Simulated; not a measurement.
Input:

Input:
```yaml
crystal:
  lattice:
    - [-1.6810059602, 1.6810059602, 1.6810059602]
    - [1.6810059602, -1.6810059602, 1.6810059602]
    - [1.6810059602, 1.6810059602, -1.6810059602]
  atoms:
    - { symbol: Li, position: [0.0, 0.0, 0.0] }
kpoints:
  mp_grid: { grid: [17, 17, 17] }
  band_path:
    path:
      - [[0.0, 0.0, 0.0], [0.5, -0.5, 0.5], [0.0, 0.0, 0.5], [0.0, 0.0, 0.0], [0.25, 0.25, 0.25], [0.5, -0.5, 0.5]]  # Γ-H-N-Γ-P-H
      - [[0.25, 0.25, 0.25], [0.0, 0.0, 0.5]]  # P-N
    npoints: 18
basis: { xc_grid: 2 }
hamiltonian:
  xc: lda
  pseudopotentials: { kind: paw }
scf:
  n_extra_bands: 8
  convergence: { dr2_threshold: 0.0000000001 }
  occupations: { method: gaussian, width: 0.1 }
checkpoint: { write: metal.run }
output:
  forces: true
  stress: true
  eigenvalues: true
  cutoff_correction: 700 eV
  dos:
    e_range: [-15.0, 12.0]
    de: 0.05
    nscf_kmesh: { grid: [26, 26, 26] }
    projected: { site_lists: { cell: [Li] } }
```

Output (shortened):

```
Pseudopotential: Li, paw, valence charge 3
Functional definition: SPW92
Crystal: 1 atoms, lattice volume = 19.001 Å³
Basis set: ecut = 420 eV, 369 PW (Γ), exchange–correlation on 40×40×40 points (8 copies of the dense FFT grid, shifted against one another)
Bands: 10, of which v1, the nominal top of the filled ones, is band 2 counted from 1 (1 counted from 0)
Symmetry: 48 space group operations
Space group: Im-3m (ITA 229), of the structure as read, at distance tolerance 2.7e-5 Å
k-points: 165 of 4913
SCF iter   1: F=—  HF=-201.644423 eV  |F-HF|=—  |Δ(HF+E_count)|=         —  Δρ=4.53e-3  dr2=1.06e-3  ethr=1.77e-3  ⟨swp⟩=4.0  Hψ=9487  notcnv=0  defer=156
preconditioner: auto → none
SCF iter   2: F=—  HF=-201.640701 eV  |F-HF|=—  |Δ(HF+E_count)|=   3.72e-3  Δρ=1.77e-3  dr2=1.57e-4  ethr=3.52e-5  ⟨swp⟩=2.0  Hψ=3489  notcnv=0  defer=222
SCF iter   3: F=—  HF=-201.640076 eV  |F-HF|=—  |Δ(HF+E_count)|=   6.24e-4  Δρ=6.86e-5  dr2=1.05e-6  ethr=5.25e-6  ⟨swp⟩=2.0  Hψ=1468  notcnv=0  defer=222
SCF iter   4: F=—  HF=-201.640077 eV  |F-HF|=—  |Δ(HF+E_count)|=   7.46e-7  Δρ=4.21e-6  dr2=3.24e-9  ethr=3.49e-8  ⟨swp⟩=1.0  Hψ=1192  notcnv=0  defer=222
iter 5 did not close the SCF: its close was put off for the readings that it lacked (scf_convergence_deferred on its scf_iter line)
SCF iter   5: F=-201.640077 eV  HF=-201.640077 eV  |F-HF|=1.36e-12  |Δ(HF+E_count)|=   1.62e-9  Δρ=1.05e-7  dr2=1.01e-12  ethr=1.08e-10  ⟨swp⟩=1.3  Hψ=1246  notcnv=0  defer=222
SCF iter   6: F=-201.640077 eV  HF=-201.640077 eV  |F-HF|=5.68e-14  |Δ(HF+E_count)|=  2.47e-12  Δρ=2.57e-9  dr2=3.98e-16  ethr=1.00e-12  ⟨swp⟩=4.8  Hψ=6631  notcnv=0
SCF 1 converged in 6 iterations: F = -201.640077 eV  dr2 = 3.98e-16
NSCF: frozen V_eff on 110 k-points
NSCF: frozen V_eff on 511 k-points
SCF converged after 6 iterations
Free energy (F): -201.640077 eV
Harris-Foulkes:  -201.640077 eV  (|F-HF|=5.68e-14)
Internal energy: -201.637248 eV  (E = F + TS)
E sigma→0 (E₀):  -201.638663 eV
Entropy (-TS):   -0.002829 eV (-2.829 meV/atom)
Estimated correction to a cutoff of 700 eV: -0.000239 eV
Fermi energy:    1.141052 eV
--- Per-component energies (eV) ---
  E_band       = -88.998380
  E_kinetic    = 21.388526
  E_local      = -129.770467  (includes V_loc(G=0)·N_el)
  E_nonlocal   = -33.060223
  E_hartree    = 38.360139
  E_xc         = -9.941225
  E_vxc        = -12.954695  (∫ρ·V_xc dr)
  E_paw        = -18.472539  (= ΣΔE_a)
  E_vpaw       = -11.321828  (= ΣTr[D̂ρ^β])
  E_aug_tail   = 0.000030  (compensation charges beyond the density's cutoff)
  E_ewald      = -70.141489
  E_smearing   = -0.002829  (= −TS)
  E_closure    =  0.000000  (closes the sum)
  Σ components = -201.640077   (vs F -201.640077, Δ=0.00e0)
  [band-id]    e_kinetic+e_local+e_nonlocal+2·e_hartree+e_vxc+e_vpaw+e_augmentation_tail = -88.998380   (vs E_band -88.998380, Δ=1.54e-7)
--- Forces (eV/Å), atoms counted from 1 ---
  atom   1  Li     0.00000000     0.00000000     0.00000000
  max |Σ_I F_I| component: 0.0 eV/Å
--- Stress (GPa, compression-positive) ---
        0.012637       0.000000       0.000000
        0.000000       0.012637       0.000000
        0.000000       0.000000       0.012637
  P = ⅓ Tr σ = 0.0126 GPa (0.126 kbar)
--- Band table (eV; the first three rows and the last of 165) ---
  k-point 0: bands = ["-44.3877", "-2.4721", "16.1261", "16.1261", "16.1261", "21.2860", "21.2860", "21.2860", "22.3405", "22.3405"]
  k-point 1: bands = ["-44.3868", "-2.4064", "15.6906", "15.7860", "16.0125", "20.2054", "20.3812", "21.6398", "21.8047", "21.9245"]
  k-point 2: bands = ["-44.3841", "-2.2090", "14.3876", "15.0319", "15.6872", "19.1095", "19.1705", "21.1988", "22.4894", "23.0945"]
  k-point 164: bands = ["-44.3417", "6.2706", "6.8197", "6.8197", "9.2994", "9.8269", "15.5344", "30.4734", "30.4734", "31.1090"]
```

Cost: about 8 core-seconds (a rough figure) on shared cores.

The cell was relaxed with LDA under the symmetry of its start.

Potentials: the later of the program's two PAW sets.

The program is a plane-wave DFT code.
